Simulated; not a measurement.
Bi:
```
Bi
1.0
    3.09776     0.00000     0.00000
    0.00000     3.09776     0.00000
    0.00000     0.00000    26.00000
Bi
1
Direct
  0.00000   0.00000   0.50000
```
Free-standing layer in the xy plane with vacuum along z and no interaction between images.

Relaxed with r²SCAN+D4. Special points in fractions of this cell's reciprocal vectors: M (0.500, 0.500, 0.000); Γ (0.000, 0.000, 0.000); X (0.000, 0.500, 0.000).

Q: List the band energies nearest the Fermi level at these points for r²SCAN+D4 in a plane-wave PAW code.

A: In eV from the Fermi level; about four levels below and three above (degenerate sets whole), none deeper than 8.9 eV; … stands for higher levels left out; points with the same levels are listed once.

| k | below | above |
|---|---|---|
| M | -7.71 -2.40 -2.40 | 2.63 … |
| Γ | -2.61 | 3.66 4.70 … |
| X | -4.61 | 0.02 … |

Space group P4/mmm (flat square-type). The layer was typed in or built on a layer type; whether it exists free-standing was not checked. It is flat by the symmetry kept. The r²SCAN+D4 relaxation kept the symmetry of its start; whether a distortion lowers the energy is not shown. The pairwise dispersion correction was not fitted to metals. Scalar-relativistic: spin–orbit coupling is off unless named, which matters more the heavier the elements.

Potentials: the later of the program's two PAW sets.
